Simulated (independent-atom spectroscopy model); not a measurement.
## X-ray reflectivity of CdTe / GaAs

Simulated: specular X-ray reflectivity by Parratt recursion with Névot-Croce roughness and Henke factors; no beam divergence or background; θ is the grazing angle of incidence, not 2θ. Photon energy 6930.3 eV; layers from the top.

| layer | density (g/cm³) | thickness (nm) | roughness of its top (nm) |
| --- | --- | --- | --- |
| CdTe | 5.67 | 3.74 | 0.7 |
| GaAs | 5.32 | substrate | 0.18 |

(θ (°), log₁₀ R): (0.100, -0.03), (0.150, -0.05), (0.200, -0.07), (0.250, -0.10), (0.300, -0.14), (0.350, -0.26), (0.400, -0.97), (0.450, -1.36), (0.500, -1.63), (0.550, -1.85), (0.600, -2.03), (0.650, -2.19), (0.700, -2.33), (0.750, -2.46), (0.800, -2.58), (0.850, -2.70), (0.900, -2.82), (0.950, -2.94), (1.000, -3.06), (1.050, -3.18), (1.100, -3.30), (1.150, -3.43), (1.200, -3.56), (1.250, -3.69), (1.300, -3.83), (1.350, -3.98), (1.400, -4.13), (1.450, -4.29), (1.500, -4.45), (1.550, -4.61), (1.600, -4.77), (1.650, -4.92), (1.700, -5.05), (1.750, -5.15), (1.800, -5.22), (1.850, -5.27), (1.900, -5.30), (1.950, -5.32), (2.000, -5.34), (2.050, -5.37), (2.100, -5.40), (2.150, -5.44), (2.200, -5.49), (2.250, -5.55), (2.300, -5.61), (2.350, -5.69), (2.400, -5.78), (2.450, -5.88), (2.500, -5.99), (2.550, -6.11)

The reflectivity stays below one half from 0.4° on. Away from its ends the grid shows no minima deeper than 0.02 in log₁₀ R, and log₁₀ R is -6.1 at 2.55°.
